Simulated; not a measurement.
Problem. Al$_{2}$Au (fluorite or antifluorite type, Fm-3m) is relaxed with plane-wave PAW PBEsol. What lattice parameters of the conventional cell result?

Solution. a = 6.002 Å.

Symmetry was held in the PBEsol relaxation; of distortions, only those at the zone centre were tested. Scalar-relativistic: spin–orbit coupling is off unless named, which matters more the heavier the elements.

Potentials: the earlier of the program's two PAW sets. The files were generated under PBE; for other functionals the program regenerates the frozen cores, and for LDA and PBEsol the local potential too.
